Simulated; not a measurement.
The end point of a relaxation of Zr. All values below come from r2SCAN (plane waves to 500 eV, PAW, scalar-relativistic).

```cif
data_Zr2
_chemical_formula_sum 'Zr2'
_space_group_name_H-M_alt 'P 1'
_space_group_IT_number 1
_cell_length_a 3.24602
_cell_length_b 3.24602
_cell_length_c 5.15071
_cell_angle_alpha 90.000
_cell_angle_beta 90.000
_cell_angle_gamma 120.000
loop_
_space_group_symop_operation_xyz
  'x, y, z'
loop_
_atom_site_label
_atom_site_type_symbol
_atom_site_fract_x
_atom_site_fract_y
_atom_site_fract_z
_atom_site_occupancy
Zr1 Zr 0.33333 0.66667 0.75000 1
Zr2 Zr 0.66667 0.33333 0.25000 1
```

**Question.** Find the space group and the Wyckoff positions (tolerance 0.01 Å).

**Answer.** Space group P6₃/mmc (No. 194); a = b = 3.2460 Å, c = 5.1507 Å, α = β = 90.00°, γ = 120.00°

| atom | site | symmetry | x | y | z |
|---|---|---|---|---|---|
| Zr | 2d | -6m2 | 0.6667 | 0.3333 | 0.2500 |

This is the hcp (Mg type).

**Question.** Give the shortest distances between elements (the closest pairs, up to four, under 3.6 Å).

**Answer.** Zr–Zr 3.19 Å.

The volume per atom is 23.50 Å³ and the density is 6.45 g/cm³. The band gap is no gap (metallic) and the density of states at the Fermi level is about 0.73 states/eV/atom (0.05 eV Fermi–Dirac broadening, 16×16×9 k-mesh).

No spin polarisation in the result.

The run could not lose the symmetry of its start.

All atoms sit on sites fixed by symmetry, so only the cell could relax.
